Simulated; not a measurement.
W₃N (Fm-3m) was relaxed and computed twice (plane waves, PAW), once with PBE and once with PBEsol.

```
                                                                                             run 1                                    run 2
--------------------  ----------------------------------------------------------------------------  ---------------------------------------
cell                  a = 6.0690 Å, b = 6.0690 Å, c = 6.0690 Å, α = 90.00°, β = 90.00°, γ = 90.00°  a = b = c = 6.137 Å, α = β = γ = 90.00°
ΔH_f (eV/atom)                                                                                1.37                                     1.42
B₀ by P(V) fit (GPa)                                                                           261                                      242
```

Q: Which run used which functional?

A: Run 1 is PBEsol, run 2 is PBE.

Constructed cells (a structure type filled with these elements, in neither database checked): W3N, Fm-3m (N on 4a, W on 4b, W on 8c). Unstable at this level: W3N, Fm-3m (N on 4a, W on 4b, W on 8c) with PBEsol. All cells were relaxed under the symmetry of their starts (and spin orders); stability against distortions was not tested throughout. Rows with no word on spin ran without spin polarisation. Spin–orbit coupling is left out wherever it is not named.

Potentials: the earlier of the program's two PAW sets. The files were generated under PBE; for other functionals the program regenerates the frozen cores, and for LDA and PBEsol the local potential too.

The program is a plane-wave DFT code.

Formation energies count from the lowest solids of the elements computed at the same level, not from gases.
